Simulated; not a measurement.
Input:

NbN (rock salt) is sheared across one {100} plane: the third cell vector gains the shift, so faults repeat every 6.6 Å. The cut lies between planes 2.19 Å apart; the cell height is held.

```
CELL_PARAMETERS angstrom
      3.09715     0.00000     0.00000
      0.00000     3.09715     0.00000
      1.54857     1.54857     6.57004
ATOMIC_POSITIONS crystal
  N  0.00000 0.00000 0.83333
  N  0.33333 0.33333 0.16667
  N  0.66667 0.66667 0.50000
  Nb 0.50000 0.50000 0.83333
  Nb 0.83333 0.83333 0.16667
  Nb 0.16667 0.16667 0.50000
```

In-plane vectors a = (3.097, 0.000) Å, b = (0.000, 3.097) Å, area 9.59 Å². The shift is s times the vector a (length 3.097 Å), so s = 1 restores the start. The shift is rigid: no atom relaxes. γ = [E(shift) − E(0)] / area.

Calculation: PBEsol (plane waves to 420 eV, PAW, scalar-relativistic). k mesh 13×13×13 (Γ-centred), Fermi-Dirac smearing 0.05 eV. Energies are extrapolated to zero smearing. With partly filled bands, the k mesh leaves noise in γ, roughly 0.02 J/m² as judged from a few cases. Faults lie only 6.6 Å apart, and holding the cell height and the atoms raises γ above its relaxed value. NbN is run without spin polarisation. NbN was relaxed with its symmetry unable to fall. The PAW data are the program's earlier set. This is a high-temperature form of NbN. γ is measured from zero shift.

The scan covers s from 0.000 to 0.917 in 12 points.

Question: At which s is γ highest?

Answer: s = 0.500.

Question: Does γ have a local minimum between the ends of the line, and at which s?

Answer: No computed point is one.

Question: What is the highest γ among twelve even steps of s?

Answer: 2.73 J/m².

(The slope of γ gives the shear force per area between the displaced halves; near zero shift its curvature is an elastic stiffness.)
